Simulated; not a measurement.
## Ta3AsAu2O13: from a guess to a relaxed structure

Method: DFT PBE, scalar-relativistic, plane waves, PAW. Cutoff 420 eV, Gaussian smearing, Γ-centred meshes. Cell and atoms relax first on a coarse mesh, the cell is then made exact in the group found at 0.06 to 0.08 Å, and last on a converged mesh; the steps can't lower the symmetry of their start. A test start found moments, so the last steps have collinear spin.

A trial structure of Ta3AsAu2O13 was built thus: random cell by space group and Wyckoff sites (P6mm, No. 183). Its size is a rough estimate.

```yaml
crystal:
  lattice:
    - [7.35033, 0.00000, 0.00000]
    - [-3.67516, 6.36557, 0.00000]
    - [0.00000, 0.00000, 6.05262]
  atoms:
    - { symbol: Ta, position: [0.50000, 0.00000, 0.86223] }
    - { symbol: Ta, position: [0.00000, 0.50000, 0.86223] }
    - { symbol: Ta, position: [0.50000, 0.50000, 0.86223] }
    - { symbol: As, position: [0.00000, 0.00000, 0.22066] }
    - { symbol: Au, position: [0.33333, 0.66667, 0.18165] }
    - { symbol: Au, position: [0.66667, 0.33333, 0.18165] }
    - { symbol: O, position: [0.26686, 0.00000, 0.07678] }
    - { symbol: O, position: [0.00000, 0.26686, 0.07678] }
    - { symbol: O, position: [0.73314, 0.73314, 0.07678] }
    - { symbol: O, position: [0.73314, 0.00000, 0.07678] }
    - { symbol: O, position: [0.00000, 0.73314, 0.07678] }
    - { symbol: O, position: [0.26686, 0.26686, 0.07678] }
    - { symbol: O, position: [0.22314, 0.77686, 0.28537] }
    - { symbol: O, position: [0.22314, 0.44629, 0.28537] }
    - { symbol: O, position: [0.55371, 0.77686, 0.28537] }
    - { symbol: O, position: [0.77686, 0.22314, 0.28537] }
    - { symbol: O, position: [0.77686, 0.55371, 0.28537] }
    - { symbol: O, position: [0.44629, 0.22314, 0.28537] }
    - { symbol: O, position: [0.00000, 0.00000, 0.51873] }
```

The zero of energy is the elements' standard structures at the same level (O₂ as a molecule); no fitted shifts are applied.

Task: Which structure results?

Result: The symmetry stays P6mm (No. 183). The volume per atom shrinks by 13.1 %, from 14.9 to 12.9 Å³. The shortest distance goes from 1.54 Å (Au–O) to 1.61 Å (As–O). The ratio c/a of the conventional cell changes by a factor of 0.85. The end is written in a standard setting, so origin, axes and order of atoms can differ from the start's. Conventional cell: a = 7.389 Å, c = 5.202 Å. Ta has 6 O at 1.96–2.02 Å and 4 Au at 3.32–3.41 Å; As has 1 O at 1.61 Å; around Au lie 3 O at 2.36 Å, 6 O at 2.65 Å and 6 Ta at 3.32–3.41 Å; O on a site of symmetry m is surrounded by 1 Ta at 1.96 Å, 1 O at 2.28 Å, 4 O at 2.55–2.69 Å, 1 As at 2.56 Å and 2 Au at 2.65 Å; O on a second site of symmetry m is surrounded by 2 Ta at 2.02 Å and 1 Au at 2.36 Å; 1 more site not described.

```cif
data_structure
_symmetry_space_group_name_H-M 'P 1'
_symmetry_Int_Tables_number 1
_cell_length_a 7.3891
_cell_length_b 7.3891
_cell_length_c 5.2022
_cell_angle_alpha 90.000
_cell_angle_beta 90.000
_cell_angle_gamma 120.000
_cell_volume 245.98
loop_
_atom_site_label
_atom_site_type_symbol
_atom_site_fract_x
_atom_site_fract_y
_atom_site_fract_z
_atom_site_occupancy
Ta1 Ta 0.50000 0.00000 0.67339 1
Ta2 Ta 0.00000 0.50000 0.67339 1
Ta3 Ta 0.50000 0.50000 0.67339 1
As1 As 0.00000 0.00000 0.02790 1
Au1 Au 0.33333 0.66667 0.18548 1
Au2 Au 0.66667 0.33333 0.18548 1
O1 O 0.34542 0.00000 0.97931 1
O2 O 0.00000 0.34542 0.97931 1
O3 O 0.65458 0.65458 0.97931 1
O4 O 0.65458 0.00000 0.97931 1
O5 O 0.00000 0.65458 0.97931 1
O6 O 0.34542 0.34542 0.97931 1
O7 O 0.21807 0.78193 0.53838 1
O8 O 0.21807 0.43614 0.53838 1
O9 O 0.56386 0.78193 0.53838 1
O10 O 0.78193 0.21807 0.53838 1
O11 O 0.78193 0.56386 0.53838 1
O12 O 0.43614 0.21807 0.53838 1
O13 O 0.00000 0.00000 0.33711 1
```

Task: How does it come out in energy, and is it a metal?

Result: The energy over the elements is −1.15 eV/atom and the gap on the 6×6×6 mesh of the 19-atom cell is 0 eV (a metal). The net moment per atom is 0.32 μB and the moment by site is Au 0.5 (×2); O 0.6 (×6), 0.2 (×6) μB.

The last run used collinear spin and Gaussian smearing of 0.10 eV. These runs have no spin–orbit coupling, which can matter for Au and Ta. The reference form of As is held partly by dispersion forces, which this level lacks. Another magnetic order may lie lower. A structure relaxed within its symmetry needn't be a true minimum. Another cell of the same search, in R3m, lies 146 meV/atom lower, so this cell isn't the stable form at this level. Site moments count only spheres around the atoms; the net moment includes the space between them.

Run times: 5 of the runs behind this (inputs of 19 atoms; 1 unconverged or failed) lasted 81 s to 14 min of wall time each (median 4.7 min), on one thread of Intel Xeon Platinum 8259CL (Skylake/Cascade Lake). Of these: PBE single point, 81 s; PBE cell relaxation (3 runs), 4.7 to 14 min each. Launch command: `dft run input.yaml --threads 1 --pin off --max-ram 2560MiB --backend cpu --events-out ev --progress --plain --runs-dir out`. Each time covers all that its run computed. The hosts were shared with other jobs. The program was a development build.
